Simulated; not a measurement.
A distorted cell of hypothetical YbSi₂ (fluorite):

```
CELL_PARAMETERS angstrom
      0.00000     3.22849     3.22849
      3.22849     0.00000     3.22849
      3.22849     3.22849     0.00000
ATOMIC_POSITIONS crystal
  Yb 0.96996 0.96996 0.96996
  Si 0.25000 0.25000 0.25000
  Si 0.75000 0.75000 0.75000
```

The numbers are results of PBE (plane waves to 420 eV, PAW, scalar-relativistic), not measurements. k mesh 10×10×10 (Γ-centred), Fermi-Dirac smearing 0.05 eV. Energies are smeared free energies. Compression counts positive. With partly filled bands, energies and forces of such displacements shift with the k mesh and the smearing. YbSi2 is run without spin polarisation. YbSi2 was placed on the fluorite prototype; in this space group it isn't among the measured cells at hand, so it is a hypothetical phase, unless it forms under other conditions. YbSi2 was relaxed with its symmetry unable to fall. The f-shell state is unchecked: a lower one may exist.

Question: What forces act on the atoms (eV/Å, Cartesian)?

Answer: 
```
atom      Fx      Fy      Fz
----  ------  ------  ------
Yb1    1.969   1.969   1.969
Si2   -0.511  -0.511  -0.511
Si3   -1.458  -1.458  -1.458
```

Question: Give the stress tensor in GPa and the pressure.

Answer: 
```
    2.7      2.2      2.2
    2.2      2.7      2.2
    2.2      2.2      2.7
```
The pressure, a third of the trace, is 2.7 GPa.

Question: In it atom 1 sits (-0.194, -0.194, -0.194) Å away from its relaxed site. What is its energy relative to the relaxed cell?

Answer: 534 meV/cell.

(For displaced atoms, the force is minus the slope of the energy, and its curvature is a force constant, which sets phonon frequencies.)
